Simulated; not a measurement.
Here is the system:

LaSi2:
```cif
data_La4Si8
_chemical_formula_sum 'La4 Si8'
_space_group_name_H-M_alt 'I41/amd :1'
_space_group_IT_number 141
_space_group_name_Hall 'I 4bw 2bw -1bw'
_cell_length_a 4.34178
_cell_length_b 4.34178
_cell_length_c 13.85267
_cell_angle_alpha 90.000
_cell_angle_beta 90.000
_cell_angle_gamma 90.000
loop_
_atom_site_label
_atom_site_type_symbol
_atom_site_symmetry_multiplicity
_atom_site_Wyckoff_symbol
_atom_site_fract_x
_atom_site_fract_y
_atom_site_fract_z
_atom_site_occupancy
La1 La 4 b 0.00000 0.00000 0.50000 1
Si1 Si 8 e 0.00000 0.00000 0.08501 1
```
(The calculation used a cell of 6 atoms; values per cell refer to that cell.)

This is the PBE-relaxed structure.

All from plane-wave PAW PBE, unless another level is named. Predict the electronic character.

metallic (no gap).

Give the density of states at the Fermi level.

0.54 states/eV per atom (mean over ±0.08 eV).

Give the formation energy from the elements (no fitted shifts).

-0.67 eV/atom.

Space group I4_1/amd. The first step of the workflow began from a Materials Project structure, measured or hypothetical; the Crystallography Open Database files this formula in space group No. 141, but the cells were not matched. Its standing as an ambient phase is unchecked. The PBE relaxation kept the symmetry of its start; whether a distortion lowers the energy is not shown. The references are the lowest solids computed at this level, not always the standard phases. Spin–orbit coupling is left out wherever it is not named.

Potentials: the later of the program's two PAW sets.
